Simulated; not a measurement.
Monolayer W2H2NO2 (M2XT2 MXene (fcc sites)-type, P-3m1 in the vacuum cell, 7 atoms) under equal strain ε along x and y, atoms relaxed, PBE in a plane-wave PAW code. Strained cells keep size and symmetry, so buckling is not allowed; words on stability below refer to the unstrained layer.

```
ε (%)  tension xx (N/m)
-----  ----------------
-4               -25.88
-2               -11.32
0                  0.00
2                     ?
4                 15.02
```

Fit the shown tensions and predict the withheld one.

A parabola gives σ = 0.11 + 510.3ε + (-3453)ε² N/m, whose slope estimates C11 + C12. At ε = 0.02 that is 8.93 N/m. The run itself gave 8.57 N/m.

The layer was typed in or built on a layer type; whether it exists free-standing was not checked. Symmetry was held in the PBE relaxation; its stability against distortions is not shown here. The workflow began spin-polarised and lost its moments. No Hubbard U is applied. Spin–orbit coupling is left out wherever it is not named.

Potentials: the later of the program's two PAW sets.
